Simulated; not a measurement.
# Does this entry for H5ClO6 lie near equilibrium?

The cell is a measured structure from the Crystallography Open Database (COD), atoms as given.

Space group Pna2_1 (No. 33); a = 7.9054, b = 10.5443, c = 5.9511 Å.

```csv
site,Wyckoff,site symmetry,x,y,z
H1,4a,1,0.9090,0.8440,0.2750
H5,4a,1,0.0920,0.8340,0.1380
H9,4a,1,0.0160,0.7078,0.2720
H13,4a,1,0.0806,0.6293,0.7161
H17,4a,1,0.2068,0.5521,0.6430
Cl,4a,1,0.2573,0.4231,0.2448
O25,4a,1,0.2119,0.5588,0.2175
O29,4a,1,0.4391,0.4052,0.2067
O33,4a,1,0.1599,0.3459,0.0828
O37,4a,1,0.2125,0.3835,0.4753
O41,4a,1,0.0180,0.8006,0.2565
O45,4a,1,0.1821,0.6045,0.7438
```

One atom of each set is listed.

The numbers come from a DFT calculation (PBE, plane waves and PAW, scalar-relativistic, 420 eV cutoff, Γ-centred 3×3×4 k-points, Fermi–Dirac smearing 0.02 eV).

(1) Do the atoms and the cell lie near the calculated equilibrium?

Results:

(1) No. The largest force is 11 eV/Å, on atom 45 (O: 2 H at 0.84–0.86 Å, angle 106°), and the pressure is 6.6 GPa. Such values can come from imprecise or misplaced coordinates, missing atoms or a wrong setting of the space group; the run alone doesn't tell which, and gradients calculated on this entry can't be taken for those of the compound at ambient conditions.

The run behind this (48 atoms in its input) took 3.4 min of wall time on one thread of Arm Neoverse V2. Command: `dft run input.yaml --threads 1 --pin off --max-ram 3072MiB --backend cpu --events-out ev --progress --plain --runs-dir out`. The host was shared with other jobs. The program was a development build.
